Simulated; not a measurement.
## Computed scan of one atom of the cell: Mg2Si (antifluorite type, space group Fm-3m)

Starting cell, Mg₂Si (antifluorite type, space group Fm-3m):

```yaml
crystal:
  lattice:
    - [0.00000, 6.36484, 6.36484]
    - [3.18242, 0.00000, 3.18242]
    - [3.18242, 3.18242, 0.00000]
  atoms:
    - { symbol: Si, position: [0.00000, 0.00000, 0.00000] }
    - { symbol: Si, position: [0.50000, 0.00000, 0.00000] }
    - { symbol: Mg, position: [0.12500, 0.25000, 0.25000] }
    - { symbol: Mg, position: [0.62500, 0.25000, 0.25000] }
    - { symbol: Mg, position: [0.37500, 0.75000, 0.75000] }
    - { symbol: Mg, position: [0.87500, 0.75000, 0.75000] }
```

In each cell atom 5 (Mg, nearest neighbour Si at 2.756 Å; its periodic images, 4.5 Å or more away, move with it) moves by s·(1.000, 0.000, 0.000) (along Cartesian x), the rest being held.

Method: PBE (plane waves to 420 eV, PAW, scalar-relativistic). k mesh 7×7×7 (Γ-centred), Fermi-Dirac smearing 0.05 eV. Energies are smeared free energies. Stress and pressure are positive under compression. As the smearing reaches across the gap at some points, energies and forces of such displacements shift with the k mesh and the smearing. F∥ is the force on the atom along that direction. F⊥ is the part of the force across the line. Mg2Si was relaxed with its symmetry unable to fall. The zero of ΔE is the undisplaced structure.

```
s (Å)   ΔE (eV/cell)  P (GPa)  F∥ (eV/Å)  |F⊥| (eV/Å)
------  ------------  -------  ---------  -----------
-0.550         0.685      1.8      2.609        0.118
-0.440         0.431      1.1      2.018        0.107
-0.330         0.239      0.6      1.474        0.089
-0.220         0.105      0.3      0.964        0.065
-0.110         0.026      0.1      0.476        0.036
0.000          0.000      0.0      0.000        0.000
0.110          0.026      0.1     -0.474        0.041
0.220          0.105      0.3     -0.959        0.086
0.330          0.238      0.7     -1.466        0.135
0.440          0.429      1.2     -2.013        0.185
0.550          0.683      1.8     -2.615        0.235
```

Read from the data:

The energy at s = 0.550 Å is 683 meV/cell and the force along the line at s = -0.550 Å comes out as 2.61 eV/Å. The force constant k = d²E/ds² at s = 0 (finite differences) is 4.30 eV/Å². Shape of the curve: a single well with its minimum at or next to zero displacement. Harmonic estimate at the end of the scan: ½ks² = 651 meV/cell against the computed 683 meV/cell, so the well is close to harmonic there.

(A displaced cell: forces are minus the slopes of the energy, force constants its curvatures, and phonons follow from these.)
